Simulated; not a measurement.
Input file for the unnamed code:

Unnamed-code input:
```yaml
crystal:
  lattice:
    - [3.4411019358, 0.0, 0.0]
    - [-1.7205509679, 2.9800816934, 0.0]
    - [0.0, 0.0, 5.3509362908]
  atoms:
    - { symbol: Lu, position: [0.3333333333, 0.6666666667, 0.75] }
    - { symbol: Lu, position: [0.6666666667, 0.3333333333, 0.25] }
kpoints:
  mp_grid: { grid: [14, 14, 8] }
basis: { xc_grid: 2 }
hamiltonian:
  xc: pbesol
  pseudopotentials: { paw: { folder: ./paw }, kind: paw }
scf:
  occupations: { method: gaussian, width: 0.1 }
relax:
  f_tol: 0.01
  max_steps: 60
  cell: { stress_tol: 0.008 }
output: { eigenvalues: true }
```

Output (shortened):

```
Relaxation: its limit of steps is 60 (relax.max_steps)
Pseudopotentials: kind: paw
Pseudopotential: Lu, paw, valence charge 25
Functional definition: PBEsol
Crystal: 2 atoms, lattice volume = 54.873 Å³
Basis set: ecut = 420 eV, 1085 PW (Γ), exchange–correlation on 48×48×72 points (8 copies of the dense FFT grid, shifted against one another)
Bands: 31, of which v1, the nominal top of the filled ones, is band 25 counted from 1 (24 counted from 0)
Symmetry: 24 space group operations
Space group: P63/mmc (ITA 194), of the structure as read, at distance tolerance 3.8e-5 Å
k-points: 120 of 1568
PAW frozen core: Lu, regenerated for the run's functional, and the local potential with it
Initial density: superposition of atomic densities (chi_scale 0.1, normalization cell)
Initial wavefunctions: pseudopotential atomic-orbital guess
Eigensolver: davidson
Functional: x = pbesol(κ = 0.804, μ = 0.12345679012345678), c = pbesol(β = 0.046)
all-band conjugate gradients solve this SCF's bands
SCF 1 converged in 9 iterations: F = -29224.213981 eV  dr2 = 6.98e-10
relax step   1: F+E_penalty+E_count = -29224.21398141 eV  Δ(F+E_penalty+E_count) = +0.000e0 eV  max|allowed force component| = 3.701e-17 eV/Å  Δτ_max = 0.0000 Å  P = +0.032 GPa  Ω = 54.873 Å³  (9 SCF iters, dr2 threshold 1.00e-7 eV, accepted)
density extrapolation: transplant  |δρ|_rms = 1.397e-2 e/Å³  SAD shift = 2.707e-3 e/Å³
Crystal: 2 atoms, lattice volume = 54.915 Å³
Initial density: handed on by an earlier stage of this run
Initial wavefunctions: those handed on with the density
SCF 2 converged in 4 iterations: F = -29224.213983 eV  dr2 = 3.34e-9
relax step   2: F+E_penalty+E_count = -29224.21398267 eV  Δ(F+E_penalty+E_count) = -1.263e-6 eV  max|allowed force component| = 5.320e-17 eV/Å  Δτ_max = 0.0000 Å  P = -0.008 GPa  Ω = 54.915 Å³  energy of the carried Pulay correction = -1.371e-5 eV  (4 SCF …
density extrapolation: transplant  |δρ|_rms = 1.398e-2 e/Å³  SAD shift = 3.523e-4 e/Å³
Crystal: 2 atoms, lattice volume = 54.906 Å³
SCF 3 converged in 4 iterations: F = -29224.213986 eV  dr2 = 1.21e-10
relax step   3: F+E_penalty+E_count = -29224.21398601 eV  Δ(F+E_penalty+E_count) = -3.336e-6 eV  max|allowed force component| = 1.365e-16 eV/Å  Δτ_max = 0.0000 Å  P = +0.000 GPa  Ω = 54.906 Å³  energy of the carried Pulay correction = -1.059e-5 eV  (4 SCF …
Crystal: 2 atoms, lattice volume = 54.906 Å³
Initial wavefunctions: pseudopotential atomic-orbital guess (no wavefunctions were taken with the density)
SCF 4 converged in 7 iterations: F = -29224.213997 eV  dr2 = 1.76e-14
relax step   4: F+E_penalty+E_count = -29224.21399668 eV  Δ(F+E_penalty+E_count) = -1.068e-5 eV  max|allowed force component| = 1.434e-16 eV/Å  Δτ_max = 0.0000 Å  P = +0.000 GPa  Ω = 54.906 Å³  stress off target by 3.05e-4 GPa  SCF on the basis re-selected at …
SCF converged after 7 iterations
Free energy (F): -29224.213997 eV
Harris-Foulkes:  -29224.213997 eV  (|F-HF|=1.09e-11)
Internal energy: -29224.199877 eV  (E = F + TS)
E sigma→0 (E₀):  -29224.206937 eV
Entropy (-TS):   -0.014120 eV (-7.060 meV/atom)
Fermi energy:    14.480055 eV
--- Per-component energies (eV) ---
  E_band       = 36.405341
  E_kinetic    = 836.892982
  E_local      = -13396.950876  (includes V_loc(G=0)·N_el)
  E_nonlocal   = 1370.584793
  E_hartree    = 5588.366521
  E_xc         = -412.137363
  E_vxc        = -503.573641  (∫ρ·V_xc dr)
  E_paw        = -14600.038604  (= ΣΔE_a)
  E_vpaw       = 552.719093  (= ΣTr[D̂ρ^β])
  E_aug_tail   = -0.000035  (compensation charges beyond the density's cutoff)
  E_ewald      = -8613.301065
  E_core_change = 2.383769  (= ΣΔE_core)
  E_smearing   = -0.014120  (= −TS)
  E_closure    =  0.000000  (closes the sum)
  Σ components = -29224.213997   (vs F -29224.213997, Δ=0.00e0)
--- Forces (eV/Å), atoms counted from 1 ---
  atom   1  Lu     0.00000000     0.00000000     0.00000000
  atom   2  Lu     0.00000000     0.00000000     0.00000000
  max |Σ_I F_I| component: 8.33e-17 eV/Å
--- Stress (GPa, compression-positive) ---
        0.000305       0.000000       0.000000
        0.000000       0.000305       0.000000
        0.000000       0.000000       0.000115
  P = ⅓ Tr σ = 0.0002 GPa (0.002 kbar)
  The stress holds the Pulay correction. Without it, at fixed plane waves, as pw.x and ABINIT print it: P = -0.0557 GPa
  The stress includes an estimate of the error left by incomplete SCF convergence (largest component  0.0000 GPa; it does not cover the PAW one-centre terms).
--- Band table (eV; the first three rows and the last of 120) ---
  k-point 0: bands = ["-41.5386", "-41.4904", "-12.5629", "-12.0347", "-12.0347", "-11.9287", "-11.9287", "-11.8857", "8.2951", "9.6487", "9.6608", "9.6712", "9.6962", "9.6962", "9.7029", "9.7029", "9.7164", "9.7164", "9.7261", "9.7543", "9.7543", "9.7775", …
  k-point 1: bands = ["-41.5368", "-41.4922", "-12.5387", "-12.0307", "-12.0307", "-11.9328", "-11.9328", "-11.9132", "8.4208", "9.6443", "9.6678", "9.6680", "9.6859", "9.6859", "9.7094", "9.7094", "9.7164", "9.7164", "9.7253", "9.7592", "9.7592", "9.7777", …
  k-point 2: bands = ["-41.5316", "-41.4975", "-12.4692", "-12.0193", "-12.0193", "-11.9908", "-11.9444", "-11.9444", "8.7865", "9.6402", "9.6595", "9.6775", "9.6775", "9.6805", "9.6963", "9.6963", "9.7222", "9.7339", "9.7339", "9.7661", "9.7661", "9.7783", …
  k-point 119: bands = ["-41.4915", "-41.4915", "-12.4275", "-12.4275", "-12.2482", "-12.2482", "-12.0000", "-12.0000", "9.6887", "9.6887", "9.6931", "9.6931", "9.6989", "9.6989", "9.7061", "9.7061", "9.7202", "9.7202", "9.7275", "9.7275", "9.7557", "9.7557", …
  band table: 31 of 31 bands, residual norms ≤ 1.0e-3 eV
--- Relaxed structure (3 steps of the walk, 3 accepted, 1 SCFs on fresh bases) ---
  F+E_penalty+E_count = -29224.21399668 eV   max|allowed force component| = 1.434e-16 eV/Å   (the final SCF, on the basis selected at the relaxed cell)
to start a new deck from the relaxed geometry:
  cell:  # Å, volume = 54.9064 Å³
    - [3.4430737660738266, 0.0, 0.0]
    - [-1.7215368830369133, 2.981789348523694, 0.0]
    - [0.0, 0.0, 5.348106764668867]
  atoms:
    - { symbol: Lu, position: [0.33333333333333337, 0.6666666666666667, 0.7500000000000001] }
    - { symbol: Lu, position: [0.6666666666666667, 0.33333333333333337, 0.25] }
```

Cost: roughly 40 core-seconds on shared cores.

Space group P6_3/mmc (hcp (Mg type)). Symmetry was held in the PBEsol relaxation. Scalar-relativistic: spin–orbit coupling is off unless named, which matters more the heavier the elements.

Potentials: the earlier of the program's two PAW sets. The files were generated under PBE; for other functionals the program regenerates the frozen cores, and for LDA and PBEsol the local potential too.

The unnamed code is a plane-wave DFT program.
